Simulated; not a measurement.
Zr (diamond, Fd-3m) at seven volumes, PBEsol (plane waves, PAW), scaled uniformly. One row is withheld.

```csv
V (Å³/atom),P (GPa)
26.316,4.24
27.184,2.62
28.051,?
28.919,0.00
29.786,-1.08
30.654,-2.12
31.522,-3.08
```

Q: Fit the shown pressures and predict the withheld one.

A: P = (3/2)B₀(x^(7/2) − x^(5/2))[1 + (3/4)(B′ − 4)(x − 1)] with x = (V₀/V)^(2/3). Least squares on the six rows gives V₀ = 28.926 Å³/atom, B₀ = 39.7 GPa, B′ = 2.53. At V = 28.051, x = 1.0207 and P = 1.27 GPa. The run itself gave 1.20 GPa.

The start of the workflow was typed in or built on a structure type; neither database checked (COD, Materials Project) lists it. It is not the phase usual at ambient conditions (space group No. 194). The cell was relaxed with PBEsol under the symmetry of its start; whether a distortion lowers the energy is not shown. No spin polarisation was allowed. The volume moved by -22 % from the start of the relaxation.

Potentials: the earlier of the program's two PAW sets. The files were generated under PBE; for other functionals the program regenerates the frozen cores, and for LDA and PBEsol the local potential too.
